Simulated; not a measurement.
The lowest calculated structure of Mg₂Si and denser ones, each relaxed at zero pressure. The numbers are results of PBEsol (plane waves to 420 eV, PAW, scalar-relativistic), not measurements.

```csv
structure,E − E(first row) (eV/atom),V (Å³/atom)
"Fm-3m, cF12, AFLOW prototype AB2_cF12_225_a_c (C1, as in CaF2)",0,21.09
"Fddd, oF24, AFLOW prototype A2B_oF24_70_e_a (C54, as in TiSi2)",0.20,18.79
"P-3m1, hP6",0.23,19.43
"P4/nmm, tP6",0.08,19.74
"I4₁/amd, tI24, AFLOW prototype A2B_tI24_141_2e_e (as in HfGa2)",0.20,18.49
```

Estimate from H = E + PV, with the volumes held at these values, the pressure at which each denser structure becomes favourable. Which of these comes first?

The enthalpies cross at P = ΔE / (−ΔV); 1 eV/Å³ is 160.2 GPa.
- P4/nmm, tP6: 0.08 / (21.09 − 19.74) × 160.2 ≈ 9.5 GPa
- I4₁/amd, tI24, AFLOW prototype A2B_tI24_141_2e_e (as in HfGa2): 0.20 / (21.09 − 18.49) × 160.2 ≈ 12 GPa
- Fddd, oF24, AFLOW prototype A2B_oF24_70_e_a (C54, as in TiSi2): 0.20 / (21.09 − 18.79) × 160.2 ≈ 14 GPa
- P-3m1, hP6: 0.23 / (21.09 − 19.43) × 160.2 ≈ 22 GPa

First among these: P4/nmm, tP6, near 9.5 GPa. That isn't a prediction of the real transition: the anticotunnite-type phase (Pnma) that Mg₂Si is known to take under pressure isn't among these rows. This leaves out the compression of both phases, so the common tangent of the full E(V) curves can lie elsewhere, the more so the higher the pressure; energy differences of these cells are good to about 0.01 eV/atom.

Each run could gain symmetry but not lose that of its start, so entries can be saddle points. From databases, or of a type measured for this composition: Fm-3m, cF12, AFLOW prototype AB2_cF12_225_a_c (C1, as in CaF2); P4/nmm, tP6; the others are generated cells (placed on structure types, drawn at random, substituted or restacked) that were not matched to a known phase here. Energies are at zero temperature and pressure, without zero-point motion. No spin polarisation in the result.
